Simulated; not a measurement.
In plane-wave PAW PBE, MoSe2 in the CdI2 type structure (P-3m1) relaxes to a = 3.288 Å, c = 7.308 Å. Mo has 6 nearest neighbours from 2.56 Å (octahedral); Se has 3 nearest neighbours from 2.56 Å (trigonal pyramidal). Its formation energy from the elements is -0.45 eV/atom, with no fitted shifts.

Electronic character: metallic (no gap).

A made-up cell: these elements were put on the sites of a structure type; the Crystallography Open Database copy checked does not list it. It is not the phase usual at ambient conditions (space group No. 194). The PBE relaxation kept the symmetry of its start; whether a distortion lowers the energy is not shown. The run is not spin-polarised. A crystal of weakly bound layers computed without a dispersion correction: the cell and the soft elastic constants depend strongly on that. The references are the lowest solids computed at this level, not always the standard phases. Spin–orbit coupling is left out wherever it is not named.

Potentials: the later of the program's two PAW sets.
